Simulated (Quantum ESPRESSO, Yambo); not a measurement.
**G0W0 results for WS2/MoS2 heterobilayer**

```xyz
6
Lattice="3.1546 0.0000 0.0000 -1.5773 2.7320 0.0000 0.0000 0.0000 28.2000" Properties=species:S:1:pos:R:3 pbc="T T T"
S      0.0000     1.8213    -4.6050
S      0.0000     1.8213    -1.4527
S      1.5773     0.9107     1.4728
S      1.5773     0.9107     4.6050
Mo     0.0000     1.8213     3.0380
W      1.5773     0.9107    -3.0280
```

The two layers were stacked on one mean lattice constant, in the stacking of the first one's bulk, and relaxed with PBE+D3(BJ) in a cell 28.2 Å high, with the Coulomb interaction truncated along z.

Starting point: PBE (pw.x of Quantum ESPRESSO, ONCV potentials, without SOC). G0W0 in Yambo: 6×6×1 Γ-centred k mesh, bands 3 to 171 and a 6 Ry block in the screening, 171 bands in G with the Bruneval-Gonze terminator, plasmon pole fitted at 27.2 eV, slab-truncated Coulomb interaction, stochastic integration of W near q = 0.

```yaml
PBE gap along the band path: 1.21 eV
PBE gap between the mesh's edge points (Γ → K): 1.21 eV
G0W0 gap between the same points: 1.81 eV
PBE smallest direct gap on the mesh (at K): 1.57 eV
G0W0 direct gap at that point: 2.13 eV
```

```
k point  band  E PBE (eV)  E QP (eV)  shift (eV)     Z
-------  ----  ----------  ---------  ----------  ----
Γ          VB        0.00       0.08        0.08  0.75
Γ          CB        2.26       2.83        0.57  0.74
M          VB       -1.22      -1.30       -0.08  0.75
M          CB        1.78       2.57        0.79  0.74
K          VB       -0.36      -0.23        0.13  0.75
K          CB        1.21       1.90        0.69  0.74
```

Energies count from the PBE valence-band maximum.

Convergence of the G0W0 settings was not tested.

Without spin-orbit coupling, band edges of such heavy elements can be off by tenths of an eV.
